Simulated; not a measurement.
# Na2ClF (ordering on rocksalt): G0W0 against its settings

Na2ClF as one 4-atom ordering (R-3m) on the rocksalt lattice, relaxed with r2SCAN; one-shot G0W0 without spin-orbit coupling. All values are calculated for a non-magnetic cell, which may be hypothetical.

```cif
data_structure
_symmetry_space_group_name_H-M 'R-3m:H'
_symmetry_Int_Tables_number 166
_cell_length_a 3.6214
_cell_length_b 3.6214
_cell_length_c 17.7620
_cell_angle_alpha 90.000
_cell_angle_beta 90.000
_cell_angle_gamma 120.000
_cell_volume 201.73
loop_
_atom_site_label
_atom_site_type_symbol
_atom_site_symmetry_multiplicity
_atom_site_Wyckoff_symbol
_atom_site_fract_x
_atom_site_fract_y
_atom_site_fract_z
_atom_site_occupancy
F1 F 3 a 0.00000 0.00000 0.00000 1
Cl1 Cl 3 b 0.33333 0.66667 0.16667 1
Na1 Na 6 c 0.00000 0.00000 0.26344 1
```

Gaps are read over the mesh points alone. G0W0 values are finite-basis, finite-mesh values.
```
 start       potentials      frequency model   mesh  empty bands  screening cutoff (eV)  Kohn-Sham gap (eV)  G0W0 gap (eV)       rough cost
   PBE              PAW  contour deformation  4×4×4          109                     80                4.34           7.18  60 core-seconds
   PBE              PAW  contour deformation  4×4×4          252                    140                4.34           7.42   4 core-minutes
   PBE              PAW  contour deformation  4×4×4          464                    210                4.34           7.57  13 core-minutes
 HSE06              PAW  contour deformation  4×4×4          252                    140                5.78           8.16   8 core-minutes
   LDA              PAW  contour deformation  4×4×4          252                    140                3.90           7.27   4 core-minutes
r2SCAN              PAW  contour deformation  4×4×4          252                    140                5.02           7.88   4 core-minutes
   PBE              PAW     Godby-Needs pole  4×4×4          252                    140                4.34           7.43   5 core-minutes
   PBE              PAW  contour deformation  6×6×6          109                     80                4.34           7.17  12 core-minutes
   PBE  norm-conserving  contour deformation  4×4×4          252                    140                4.34           7.40  14 core-minutes
```

The quasiparticle gap on this mesh is 7.57 eV (direct at Γ), against 4.34 eV from PBE: +3.23 eV. Renormalisation factors Z lie between 0.80 and 0.87.

Raising bands and cutoff together moves the gap by +0.24 eV (80 to 140 eV), then +0.15 eV (140 to 210 eV); the last step is still large, so the basis limit isn't reached. Starting from HSE06 (5.78 eV against PBE's 4.34 eV) gives 8.16 eV, +0.74 eV from G0W0@PBE at the same screening cutoff. Starting from LDA (3.90 eV against PBE's 4.34 eV) gives 7.27 eV, -0.15 eV from G0W0@PBE at the same screening cutoff. Starting from r2SCAN (5.02 eV against PBE's 4.34 eV) gives 7.88 eV, +0.46 eV from G0W0@PBE at the same screening cutoff. The Godby-Needs plasmon pole differs from contour deformation by +0.01 eV. A 6×6×6 mesh in place of 4×4×4 changes the opening over PBE by -0.01 eV (the gap on the mesh by -0.01 eV). Norm-conserving potentials (wave cutoff 1320 eV against 420 eV) shift the quasiparticle gap by -0.02 eV and the PBE gap by 0.00 eV. r2SCAN runs take a wave cutoff of 500 eV.

Hardware used for the timed runs behind this: 2 threads of Intel Xeon Platinum 8488C (Sapphire Rapids). The hosts were shared with other jobs. The program was a development build.
